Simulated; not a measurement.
AuRh2, P6/mmm layer, relaxed and computed with two functionals (plane waves, PAW).

```csv
functional,a (Å)
PBE,(withheld)
r²SCAN+D4,4.514
```

**Question.** Complete the blanks.

**Answer.** 
- PBE, a (Å): 4.558

Spin orders computed, not proven ground states: AuRh2, P6/mmm layer with PBE ferromagnetic; AuRh2, P6/mmm layer with r²SCAN+D4 ferromagnetic. All cells were relaxed under the symmetry of their starts (and spin orders); stability against distortions was not tested throughout. Spin–orbit coupling is left out wherever it is not named. Constructed layers (a layer type filled with these elements): AuRh2, P6/mmm layer; AuRh2, P6/mmm layer.

Potentials: the later of the program's two PAW sets.

The program is a plane-wave DFT code.
